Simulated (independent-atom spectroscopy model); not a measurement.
YbCu₄Ni: electron backscattering and penetration

Material: YbCu₄Ni, density 9.848 g/cm³ (from a DFT-relaxed cell). Monte Carlo simulation with 6000 electron tracks, free-atom Dirac elastic cross sections and the Joy-Luo stopping power; no straggling, secondaries or channelling.

Beam tilt 0° from the normal.

| beam (keV) | backscatter coefficient | mean exit energy / beam energy | depth holding 99 % of tracks (nm) | median deposition depth (nm) | radius holding 90 % of exits (nm) |
| --- | --- | --- | --- | --- | --- |
| 7 | 0.35 | 0.72 | 170 | 54 | 94 |
| 15 | 0.36 | 0.72 | 590 | 180 | 330 |
| 30 | 0.37 | 0.72 | 1800 | 550 | 1000 |

Run: 1.1 s of CPU time on 1 thread of Intel(R) Xeon(R) Processor @ 2.60GHz (shared host), peak memory 0.87 GiB.
